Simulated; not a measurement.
# Convergence test, HfS3

All numbers below come from DFT PBE, scalar-relativistic, plane waves, PAW.

```xyz
8
Lattice="5.0640 -0.0123 0.0004 -0.0086 3.5938 0.0255 -1.1887 0.0673 9.1093" Properties=species:S:1:pos:R:3 pbc="T T T"
Hf    0.5452    2.7544    6.0407
Hf    3.2493    0.8316    3.2623
S     4.1742    2.7449    1.4909
S    -0.4643    1.0581    7.3879
S     0.7843    0.8574    4.1626
S     3.1501    2.7104    5.1165
S     1.6989    0.8547    7.5032
S     2.2363    2.7095    1.5895
```

```
plane-wave cutoff : 420 eV
occupation rule   : Gaussian smearing, 0.02 eV
spin treatment    : unpolarised
```

The atoms are held and the k-point mesh is swept. Energies are extrapolated to zero smearing and count from the reference run, 6×6×4. The cell was strained and its atoms displaced at random, so that forces don't vanish. The meshes are Γ-centred. Spin–orbit coupling is left out. Pressure is positive in compression.

Times are rough; the reference took 62 s on 2 threads of Intel(R) Xeon(R) Processor @ 2.50GHz (Skylake/Cascade Lake), with other jobs on the host, peak memory 0.73 GiB.

One run gave ΔE = 150 meV/atom and P = 5.86 GPa. Which k-point mesh did it use, of 1×1×1, 2×2×1, 2×4×1, 4×4×2, 4×6×2?

2×2×1. All runs:

| mesh | ΔE (meV/atom) | P (GPa) | largest change of a force component (eV/Å) | gap on mesh (eV) | irreducible points | wall time (s) |
| --- | --- | --- | --- | --- | --- | --- |
| 1×1×1 | 1058 | 13.60 | 3.336 | 0.606 | 1 | 2.7 |
| 2×2×1 | 150 | 5.86 | 0.752 | 0.282 | 4 | 3.9 |
| 2×4×1 | 38.3 | 4.56 | 0.661 | 0.287 | 6 | 5.6 |
| 4×4×2 | 4.97 | 4.20 | 0.042 | 0.177 | 20 | 16 |
| 4×6×2 | 1.04 | 4.13 | 0.047 | 0.183 | 28 | 23 |
| 6×6×4 | 0.00 | 4.11 | 0.000 | 0.170 | 76 | 62 |